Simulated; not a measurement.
MoP:
```yaml
crystal:
  lattice:
    - [3.23468, 0.00000, 0.00000]
    - [-1.61734, 2.80132, 0.00000]
    - [0.00000, 0.00000, 3.18230]
  atoms:
    - { symbol: Mo, position: [0.00000, 0.00000, 0.00000] }
    - { symbol: P, position: [0.66667, 0.33333, 0.50000] }
```

Relaxed with r²SCAN.

Q: Map the electron localisation function on the plane through (0.000, 0.000, 0.000) spanned by u = [0, 0, 1] and v = [1, -1, 0] in lattice vectors, from DFT-r²SCAN with PAW potentials.

A: x is the fraction of u, y of v (the angle between them is 90°; rows are the nearest grid lines); atoms in the plane: Mo at (0.00, 0.00), P at (0.50, 0.67).
```
|25885212321258852|
|56885213331258865|
|88984224542248988|
|55544578987544555|
|22246899999864222|
|11358999999985311|
|12479974347997421|
|23588600000688532|
|23588610001688532|
|23589840004898532|
|33579974347997533|
|34578987778987543|
|44455666666655444|
|44443333333334444|
|54432111111123445|
|54432100000123445|
|54431100000113445|
|33222111111122233|
|22211111111111222|
|33211122222111233|
|66531123332113566|
|88974113331147988|
|56885212321258865|
|25885212321258852|
```
Scale: ten equal steps from 0.001 (start of '0') to 0.824 (end of '9'), in the order '0123456789'; x runs from 0.000 to 1.00, y from 0.000 (bottom) to 1.00 (top).

The density is the valence pseudo-density with augmentation charge, so density and ELF within about 1 Å of a nucleus are not all-electron values.

Space group P-6m2. The cell was relaxed with r²SCAN under the symmetry of its start; of distortions, only those at the zone centre were tested. The run is not spin-polarised.

Potentials: the later of the program's two PAW sets.
